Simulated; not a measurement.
Nb₂AlC (space group P6_3/mmc)

```xyz
8
Lattice="3.0770 0.0000 0.0000 -1.5385 2.6647 0.0000 0.0000 0.0000 13.7401" Properties=species:S:1:pos:R:3 pbc="T T T"
Al     0.0000     1.7765    10.3051
Al     1.5385     0.8882     3.4350
Nb     0.0000     1.7765     1.2231
Nb     1.5385     0.8882    12.5170
Nb     1.5385     0.8882     8.0932
Nb     0.0000     1.7765     5.6469
C      0.0000     0.0000     0.0000
C      0.0000     0.0000     6.8700
```

The slice is a (0001) plane (indices of the conventional cell) through the point (0.333, 0.667, 0.411) (fractional), spanned by u = [110] and v = [1 -1 0] in vectors of this cell: u (3.08 Å) and v (5.33 Å, at 90° to u). It covers one period; positions are fractions (u, v).

Method: LDA (plane waves to 420 eV, PAW, scalar-relativistic). k mesh 17×17×4. These are valence fields of a PAW run, semicore shells included where kept as valence: close to a nucleus they are smooth pseudo fields. Nb2AlC is run without spin polarisation. Nb2AlC was relaxed with its symmetry unable to fall. This structure of Nb2AlC comes from the Materials Project and wasn't matched to a measured cell, so whether it has been observed is unchecked.

### Question
Sketch the electron localisation function (ELF) on this plane as a map.

### Answer
```tsv
v \ u	0.00	0.14	0.29	0.43	0.57	0.71	0.86
0.88	0.73	0.60	0.19	0.30	0.30	0.19	0.60
0.75	0.26	0.27	0.26	0.22	0.22	0.26	0.27
0.62	0.46	0.23	0.34	0.73	0.73	0.34	0.23
0.50	0.27	0.18	0.75	x	x	0.75	0.18
0.38	0.37	0.19	0.37	0.71	0.71	0.37	0.19
0.25	0.21	0.24	0.28	0.27	0.27	0.28	0.24
0.12	0.75	0.60	0.18	0.38	0.38	0.18	0.60
0.00	x	0.72	0.46	0.20	0.20	0.46	0.72
```

Values: electron localisation function (ELF). Points within 0.4 Å of a nucleus are blanked (x), as the pseudised field means little there.
